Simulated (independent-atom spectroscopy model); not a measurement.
## X-ray reflectivity of GaAs / Si

Model calculation of the specular X-ray reflectivity by Parratt recursion with Névot-Croce roughness and Henke factors; no beam divergence or background; θ is the grazing angle of incidence, not 2θ. Photon energy 8047.8 eV; layers from the top.

```
layer  density (g/cm³)  thickness (nm)  roughness of its top (nm)
 GaAs             4.69            4.56                       0.84
   Si             2.33       substrate                       0.27
```

(θ (°), log₁₀ R): (0.100, -0.01), (0.150, -0.02), (0.200, -0.04), (0.250, -0.53), (0.300, -0.88), (0.350, -1.14), (0.400, -1.36), (0.450, -1.57), (0.500, -1.77), (0.550, -1.98), (0.600, -2.18), (0.650, -2.40), (0.700, -2.64), (0.750, -2.89), (0.800, -3.18), (0.850, -3.51), (0.900, -3.92), (0.950, -4.45), (1.000, -5.15), (1.050, -5.13), (1.100, -4.71), (1.150, -4.48), (1.200, -4.36), (1.250, -4.30), (1.300, -4.30), (1.350, -4.32), (1.400, -4.37), (1.450, -4.45), (1.500, -4.55), (1.550, -4.67), (1.600, -4.80), (1.650, -4.95), (1.700, -5.11), (1.750, -5.28), (1.800, -5.44), (1.850, -5.58), (1.900, -5.68), (1.950, -5.73), (2.000, -5.75), (2.050, -5.75), (2.100, -5.76), (2.150, -5.77), (2.200, -5.79), (2.250, -5.82), (2.300, -5.86), (2.350, -5.90), (2.400, -5.95), (2.450, -6.01), (2.500, -6.07), (2.550, -6.13), (2.600, -6.20), (2.650, -6.25), (2.700, -6.31), (2.750, -6.37), (2.800, -6.42), (2.850, -6.47), (2.900, -6.52), (2.950, -6.56), (3.000, -6.61), (3.050, -6.66)

The reflectivity stays below one half from 0.25° on. Away from its ends the grid shows 1 minimum deeper than 0.02 in log₁₀ R, and log₁₀ R is -6.7 at 3.05°.
